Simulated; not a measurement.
# NbPSe (Immm): electronic heat capacity and spin susceptibility from the density of states

Computed with DFT PBEsol, scalar-relativistic, plane waves, PAW.

Cutoff 420 eV; k points 12×12×12 on the computed 6-atom cell (Γ-centred); Gaussian smearing, width 0.10 eV; no spin polarisation.

Relaxed cell: Immm, a = 3.429 Å, b = 4.805 Å, c = 12.396 Å, α = 90.00°, β = 90.00°, γ = 90.00°, 6 atoms in the primitive cell. Whether it is the stable form of this composition wasn't checked.

The density of states at the Fermi level is 2.384 states/eV in the cell of 6 atoms (2 formula units; both spins, tetrahedra on a 18×18×18 mesh). Averaged over bins of 0.1 eV the density runs from 1.7 to 5.3 states/eV within 0.2 eV of the Fermi level, so the figure hangs on the exact place of that level.

Task: What Sommerfeld coefficient and Pauli susceptibility does this give?

Result: Per formula unit N(E_F) = 1.192 states/eV. γ = (π²/3) k_B² N(E_F) N_A = 2.357 mJ/(mol K²) per state/eV, so γ = 2.8 mJ/(mol K²), a mole of formula units. χ_P = μ_B² N(E_F) N_A = 3.23×10⁻⁵ emu/mol per state/eV gives 3.9×10⁻⁵ emu/mol. This is the bare band result: a measured γ of the same phase is as a rule larger by a factor 1 + λ from phonons and spin fluctuations, the spin part of χ is larger by the Stoner factor, and a measured χ also holds orbital and core terms. N(E_F) at one energy is sensitive to the mesh where the density of states has sharp peaks.

Cost: 1 run of about 6.9 core-minutes, on Arm Neoverse V1 (shared hosts).